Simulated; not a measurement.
Relaxed CrCuO2 (delafossite type, space group R-3m):

```xyz
4
Lattice="1.5064 0.8697 5.7039 -1.5064 0.8697 5.7039 0.0000 -1.7394 5.7039" Properties=species:S:1:pos:R:3 pbc="T T T"
Cu     0.0000     0.0000     0.0000
Cr     0.0000     0.0000     8.5559
O      0.0000     0.0000     1.8556
O      0.0000     0.0000    15.2562
```

In this cell atom 1 (Cu, nearest neighbour O at 1.856 Å; its periodic images, 3.0 Å or more away, move with it) is moved by s towards the nearest neighbour, unit vector (0.000, 0.000, 1.000); all other atoms and the cell stay fixed.

All values below come from PBE (plane waves to 420 eV, PAW, scalar-relativistic). k mesh 10×10×10 (Γ-centred), Fermi-Dirac smearing 0.05 eV. Energies are smeared free energies. CrCuO2 is run spin-polarised and with no Hubbard U. CrCuO2 was relaxed with its symmetry unable to fall. Relaxed CrCuO2 ends ferromagnetic. The magnetic order is the one the run started from; other orders were not tried. ΔE is measured from the undisplaced structure.

```
s (Å)   ΔE (meV/cell)
------  -------------
-0.370       withheld
-0.296           1280
-0.222            659
-0.148            275
-0.074             66
0.000               0
0.074              66
0.148             275
0.222             659
0.296            1280
0.370        withheld
```

Fit an even polynomial form (powers 2, 4) to the given rows and predict ΔE at s = -0.370.

Least squares on the 9 given rows: ΔE = (11820)·s² + (31840)·s⁴, in meV/cell with s in Å; root-mean-square residual 0.6 meV/cell. At -0.370 the fit gives 2215 meV/cell; the calculation gives 2227 meV/cell, so the extrapolation is off by -12 (-0.5 %). The quadratic term alone would give 1618 meV/cell.

(For displaced atoms, the force is minus the slope of the energy, and its curvature is a force constant, which sets phonon frequencies.)
